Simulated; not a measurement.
Here is the system:

CoO:
```
CoO
1.0
    2.81547     0.00000     0.00000
   -1.40774     2.43827     0.00000
    0.00000     0.00000     5.38229
Co O
2 2
Direct
  0.00000   0.00000   0.00000
  0.00000   0.00000   0.50000
  0.33333   0.66667   0.25000
  0.66667   0.33333   0.75000
```
The run is spin-polarised.

This is the PBE-relaxed structure.

Q: All from plane-wave PAW PBE, unless another level is named. Predict the magnetic order.

A: antiferromagnetic.

Space group P6_3/mmc (NiAs type). The start of the workflow was typed in or built on a structure type; neither database checked (COD, Materials Project) lists it. It is not the phase usual at ambient conditions (space group No. 225). Symmetry was held in the PBE relaxation, as lowered by the spin order; whether a distortion lowers the energy is not shown. The final state is antiferromagnetic, chosen from 3 collinear starts compared on coarse meshes (ties went to the first, and starts can fall back to one state), not a proven ground state. No Hubbard U is applied.

Potentials: the earlier of the program's two PAW sets.
